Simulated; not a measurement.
Relaxed candidate structures of Sn:

**A**
```
CELL_PARAMETERS angstrom
      2.13533    -2.46743     0.00000
      2.13533     2.46743     0.00000
     -2.12617     0.00000     2.50511
ATOMIC_POSITIONS crystal
  Sn 0.00000 0.00000 0.50000
```

**B**
```xyz
6
Lattice="8.4368 0.0000 0.0000 -4.2184 7.3065 0.0000 0.0000 0.0000 4.6985" Properties=species:S:1:pos:R:3 pbc="T T T"
Sn     0.0000     6.5362     1.1746
Sn     2.7762     3.2681     3.5239
Sn    -1.4422     4.0384     1.1746
Sn     4.2184     0.7702     3.5239
Sn     1.4422     4.0384     1.1746
Sn     5.6605     3.2681     3.5239
```

**C**
```xyz
3
Lattice="-2.9360 2.9360 2.9360 2.9360 -2.9360 2.9360 2.9360 2.9360 -2.9360" Properties=species:S:1:pos:R:3 pbc="T T T"
Sn     2.9360     0.0000     0.0000
Sn     0.0000     2.9360     0.0000
Sn     0.0000     0.0000     2.9360
```

**D**
```xyz
1
Lattice="3.2043 0.0000 0.0000 -1.6022 2.7750 0.0000 0.0000 0.0000 3.0270" Properties=species:S:1:pos:R:3 pbc="T T T"
Sn     0.0000     0.0000     0.0000
```

**E**
```xyz
4
Lattice="5.0240 0.0000 0.0000 -2.5120 4.3509 0.0000 0.0000 0.0000 5.9196" Properties=species:S:1:pos:R:3 pbc="T T T"
Sn     0.0000     0.0000     4.4397
Sn     0.0000     0.0000     1.4799
Sn     0.0000     2.9006     4.4397
Sn     2.5120     1.4503     1.4799
```

Q: Order them by energy per atom (lowest first) at the level PBEsol (plane waves to 420 eV, PAW, scalar-relativistic).

A: D (reference), A (+0.02 eV/atom), E (+0.31 eV/atom), B (+0.33 eV/atom), C (+0.42 eV/atom)

The lowest structure calculated, I4₁/amd, tI4, AFLOW prototype A_tI4_141_a (A5, as in Sn), is not among these; it lies under 0.01 eV/atom below the lowest of them. Probably no minimum, since a slightly shaken restart fell lower: Im-3m, cI6 (by 0.40 eV/atom, to C2/m); P6₃/mmc, hP4 (by 0.31 eV/atom, to Cmmm). 3 runs with a doubtful electronic state, a coarser numerical grid, an end not at rest or a source that can't be used are left out. Each run could gain symmetry but not lose that of its start, so entries can be saddle points. All of these are generated cells (placed on structure types, drawn at random, substituted or restacked) that were not matched to a known phase here. Static energies at zero pressure. Each cell has its own k-point mesh; energy differences are given only to the digits this allows. No spin polarisation in the result.
